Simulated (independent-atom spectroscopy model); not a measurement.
# Angle-resolved photoemission from 6.3 nm GaN on SiO₂

Simulated: angle-resolved photoelectron peak ratio of a uniform film on a substrate, with effective attenuation lengths from TPP-2M inelastic mean free paths (nominal band gaps) corrected for elastic scattering by the single-scattering albedo, Dirac-Hartree-Slater cross sections, magic-angle geometry in the dipole approximation. Angles are from the surface normal. Film GaN (5.82 g/cm³) on SiO₂ (2.2 g/cm³), photon energy 1486.7 eV, peaks Ga 2p3/2 (film) and O 1s (substrate).

Attenuation lengths: 0.727 nm for the film peak in the film, 1.54 nm for the substrate peak in the film and 2.59 nm in the substrate.

The ratio is R = R∞·[1 − exp(−d/(L_f cos θ))]/exp(−d/(L_s cos θ)), with L_f and L_s the first two lengths and R∞ = 1.944 the ratio of the bulk signals, which holds the third.

```csv
emission angle (°),film/substrate ratio
0,116
10,124
20,151
30,219
```
